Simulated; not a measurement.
NiO2:
```yaml
crystal:
  lattice:
    - [4.89369, 0.00000, 0.00000]
    - [0.00000, 4.89369, 0.00000]
    - [0.00000, 0.00000, 26.00000]
  atoms:
    - { symbol: Ni, position: [0.00000, 0.00000, 0.50000] }
    - { symbol: Ni, position: [0.50000, 0.50000, 0.50000] }
    - { symbol: O, position: [0.25000, 0.75000, 0.50000] }
    - { symbol: O, position: [0.75000, 0.25000, 0.50000] }
    - { symbol: O, position: [0.25000, 0.25000, 0.50000] }
    - { symbol: O, position: [0.75000, 0.75000, 0.50000] }
```
The run is spin-polarised; directions of the spins, atom by atom: ↑ ↓ 0 0 0 0.
Free-standing layer in the xy plane with vacuum along z and no interaction between images.

In-plane strain on the r²SCAN+D4-relaxed layer, atoms relaxed; r²SCAN+D4 in a plane-wave PAW code. Strained cells keep their symmetry and size, so buckling under compression is not allowed; words on stability below refer to the unstrained layer.

```
strain x / y (%)  ΔE (meV/atom)  tension xx (N/m)  tension yy (N/m)  work function (eV)
----------------  -------------  ----------------  ----------------  ------------------
-4 / -4                    94.7            -10.76            -10.76                6.05
-2 / -2                    21.7             -4.62             -4.62                6.23
-1 / 0                      1.6             -1.26             -0.84                6.33
0 / 0                       0.0              0.00              0.00                6.36
1 / 0                       1.5              1.15              0.79                6.39
2 / 2                      18.5              3.48              3.48                6.48
4 / 4                      68.8              6.21              6.21                6.58
```

Space group P4/mmm (flat square MX2-type). The layer was typed in or built on a layer type; whether it exists free-standing was not checked. It is flat by the symmetry kept. Symmetry was held in the r²SCAN+D4 relaxation, as lowered by the spin order; whether a distortion lowers the energy is not shown. Spin order of the unstrained layer: antiferromagnetic with small moments on Ni, which is not the ground state: a ferromagnetic state with much larger moments, run on a coarser k-mesh, lies well below it in energy. The table follows the higher, antiferromagnetic state, whose moments vanish at -2 / -2 and -4 / -4 %. No Hubbard U is applied.

Potentials: the later of the program's two PAW sets.
